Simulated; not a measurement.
**AcSb (antiNiAs structure)**

The computed numbers are results of PBE, scalar-relativistic (no spin polarisation) in a plane-wave PAW code at 600 eV, 8×8×4 k-mesh, Gaussian smearing of 0.05 eV. The datasets are the program's generated set soft_2.

```yaml
crystal:
  lattice:
    - [4.68078, 0.00000, 0.00000]
    - [-2.34039, 4.05367, 0.00000]
    - [0.00000, 0.00000, 8.20036]
  atoms:
    - { symbol: Ac, position: [0.33333, 0.66667, 0.25000] }
    - { symbol: Ac, position: [0.66667, 0.33333, 0.75000] }
    - { symbol: Sb, position: [0.00000, 0.00000, 0.00000] }
    - { symbol: Sb, position: [0.00000, 0.00000, 0.50000] }
```

The start was a prototype's sites filled with these elements, not a measured cell.

The cell above was scaled in volume, and shape and atoms were relaxed at each volume within its symmetry. Energies are counted from the cell above.

Cell and atoms are those of this level's equilibrium.

```json
{"V (Å³/atom)": "36.760", "ΔE (meV/atom)": "19.23", "P from the stress (GPa)": "2.96"}
{"V (Å³/atom)": "37.343", "ΔE (meV/atom)": "10.00", "P from the stress (GPa)": "2.08"}
{"V (Å³/atom)": "38.121", "ΔE (meV/atom)": "2.47", "P from the stress (GPa)": "0.99"}
{"V (Å³/atom)": "38.899", "ΔE (meV/atom)": "0.00", "P from the stress (GPa)": "0.00"}
{"V (Å³/atom)": "39.677", "ΔE (meV/atom)": "2.14", "P from the stress (GPa)": "-0.90"}
{"V (Å³/atom)": "40.455", "ΔE (meV/atom)": "8.47", "P from the stress (GPa)": "-1.71"}
{"V (Å³/atom)": "41.622", "ΔE (meV/atom)": "24.83", "P from the stress (GPa)": "-2.76"}
{"V (Å³/atom)": "42.789", "ΔE (meV/atom)": "48.37", "P from the stress (GPa)": "-3.68"}
```

Q: Do the energies and the pressures agree? Compare −ΔE/ΔV between neighbouring points (1 meV/Å³ = 0.1602 GPa) with the mean of their pressures.

A: 
```
interval (Å³/atom)  −ΔE/ΔV (GPa)  mean P (GPa)
    36.76 to 37.34           2.5           2.5
    37.34 to 38.12           1.5           1.5
    38.12 to 38.90           0.5           0.5
    38.90 to 39.68          -0.4          -0.4
    39.68 to 40.46          -1.3          -1.3
    40.46 to 41.62          -2.2          -2.2
    41.62 to 42.79          -3.2          -3.2
```
They differ by 0.02 GPa at most.

Q: What do the two routes give for V0, B0 and B0′?

A: A third-order Birch–Murnaghan fit of the energies: V0 = 38.91 Å³/atom, B0 = 47 GPa, B0′ = 4.1. A polynomial of P in ln V, with B = −dP/d ln V at P = 0: V0 = 38.90 Å³/atom, B0 = 47 GPa, B0′ = 4.0.

B0·V0 = 47.1 GPa × 38.91 Å³ = 11.44 eV/atom sets the scale: near the minimum ΔE ≈ ½ B0 V0 x², with x = V/V0 − 1, and a pressure of 0.5 GPa squeezes the volume by about 1 %. At the ends of the curve: x = −5.5 % predicts 17.5 meV/atom and the run gives 19.2; x = +10.0 % predicts 56.8 meV/atom and the run gives 48.4. Compression costs more and expansion less than the parabola says, since the crystal stiffens as it shrinks; B0′ measures that.

Spin–orbit coupling, which matters for such heavy elements, is left out. The run is a metal.

Wall times with 4 atoms in the input, where recorded: PBE fixed-volume relaxation (7 runs), 37 to 65 s each; PBE single point, 2 min. They ran on 2 threads (processor not recorded). Each time covers all that its run computed. The program was a development build.
